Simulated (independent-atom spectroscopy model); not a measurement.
## X-ray reflectivity of ZnO / Si

Calculated: specular X-ray reflectivity by Parratt recursion with Névot-Croce roughness and Henke factors; no beam divergence or background; θ is the grazing angle of incidence, not 2θ. Photon energy 10000 eV; layers from the top.

```csv
layer,density (g/cm³),thickness (nm),roughness of its top (nm)
ZnO,5.16,42.7,0.63
Si,2.33,substrate,0.27
```

(θ (°), log₁₀ R): (0.070, -0.03), (0.090, -0.04), (0.110, -0.05), (0.130, -0.06), (0.150, -0.07), (0.170, -0.09), (0.190, -0.11), (0.210, -0.15), (0.230, -0.22), (0.250, -0.44), (0.270, -0.74), (0.290, -1.08), (0.310, -1.24), (0.330, -1.30), (0.350, -1.79), (0.370, -1.64), (0.390, -1.68), (0.410, -2.19), (0.430, -2.09), (0.450, -1.96), (0.470, -2.31), (0.490, -2.66), (0.510, -2.29), (0.530, -2.35), (0.550, -2.88), (0.570, -2.85), (0.590, -2.54), (0.610, -2.72), (0.630, -3.35), (0.650, -3.03), (0.670, -2.79), (0.690, -3.05), (0.710, -3.73), (0.730, -3.23), (0.750, -3.04), (0.770, -3.35), (0.790, -4.07), (0.810, -3.44), (0.830, -3.26), (0.850, -3.60), (0.870, -4.40), (0.890, -3.66), (0.910, -3.48), (0.930, -3.83), (0.950, -4.74), (0.970, -3.88), (0.990, -3.68), (1.010, -4.02), (1.030, -5.11), (1.050, -4.10)

The reflectivity stays below one half from 0.25° on. Away from its ends the grid shows 10 minima deeper than 0.02 in log₁₀ R, and log₁₀ R is -4.1 at 1.05°.
